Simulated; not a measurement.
LaCuSeO:
Space group P4/nmm, origin choice 1 (No. 129); a = 4.0162 Å, b = 4.0162 Å, c = 8.6375 Å, α = 90.00°, β = 90.00°, γ = 90.00°

```json
[
 {"atom": "La", "site": "2c", "symmetry": "4mm", "x": "0.5000", "y": "0.0000", "z": "0.1427"},
 {"atom": "Cu", "site": "2b", "symmetry": "-4m2", "x": "0.5000", "y": "0.5000", "z": "0.5000"},
 {"atom": "Se", "site": "2c", "symmetry": "4mm", "x": "0.0000", "y": "0.5000", "z": "0.3314"},
 {"atom": "O", "site": "2a", "symmetry": "-4m2", "x": "0.0000", "y": "0.0000", "z": "0.0000"}
]
```

Relaxed with PBEsol.

Q: Which orbitals make up the states near the band edges in DFT-PBEsol with PAW potentials?

A: Top 1 eV of the valence band: Cu 3d 47 %, Se 4p 40 %. Bottom 1 eV of the conduction band: La 5d 35 %, La 4f 26 %, Cu 4s 11 %, outside the projected shells 9 %. Projections are on Löwdin-orthogonalised atomic valence shells; empty p or d shells of many metals are not among them.

Q: Tabulate the density of states.

A: States/eV per cell of 8 atoms, in 0.25 eV bins, energy from the valence-band maximum.

```
E (eV)  total  La 4f  Cu 3d  Se 4p
------  -----  -----  -----  -----
-7.85    0.00   0.00   0.00   0.00
-7.60    0.00   0.00   0.00   0.00
-7.35    0.00   0.00   0.00   0.00
-7.10    0.00   0.00   0.00   0.00
-6.85    0.00   0.00   0.00   0.00
-6.60    0.00   0.00   0.00   0.00
-6.35    0.00   0.00   0.00   0.00
-6.10    0.04   0.00   0.00   0.02
-5.85    3.73   0.01   0.39   1.82
-5.60    7.60   0.03   0.64   4.00
-5.35    1.65   0.01   0.09   0.94
-5.10    1.72   0.01   0.16   0.82
-4.85    2.13   0.02   0.25   0.78
-4.60    7.75   0.06   1.03   2.65
-4.35    9.30   0.06   1.96   2.94
-4.10   16.53   0.12   3.26   6.04
-3.85    9.31   0.17   1.58   2.06
-3.60    9.93   0.21   2.21   2.24
-3.35    9.06   0.28   1.89   1.51
-3.10    7.86   0.27   2.14   0.53
-2.85    8.84   0.19   5.22   0.14
-2.60   16.10   0.33   9.47   0.36
-2.35   16.11   0.10  14.04   0.53
-2.10   14.16   0.02  13.37   0.33
-1.85    3.64   0.02   3.03   0.36
-1.60    2.36   0.03   1.60   0.47
-1.35    7.12   0.06   5.20   1.29
-1.10    6.48   0.10   3.85   1.84
-0.85    8.12   0.15   4.05   3.00
-0.60    3.81   0.09   1.68   1.60
-0.35    2.01   0.05   0.81   0.94
-0.10    0.63   0.01   0.24   0.33
0.15     0.00   0.00   0.00   0.00
0.40     0.00   0.00   0.00   0.00
0.65     0.00   0.00   0.00   0.00
0.90     0.00   0.00   0.00   0.00
1.15     0.00   0.00   0.00   0.00
1.40     0.03   0.01   0.00   0.00
1.65     0.34   0.10   0.01   0.01
1.90     0.83   0.24   0.02   0.05
2.15    10.11   2.43   0.28   0.50
2.40     8.02   2.56   0.21   0.37
2.65     4.73   2.81   0.06   0.16
2.90    17.05  13.48   0.09   0.21
3.15    38.29  34.06   0.08   0.39
```

The workflow started from a Materials Project entry (that database holds measured and hypothetical structures alike); the Crystallography Open Database files this formula in space group No. 129, but the cells were not matched. Its standing as an ambient phase is unchecked. The cell was relaxed with PBEsol under the symmetry of its start; whether a distortion lowers the energy is not shown. No spin polarisation was allowed. No Hubbard U is applied. Spin–orbit coupling is left out wherever it is not named.

Potentials: the later of the program's two PAW sets.
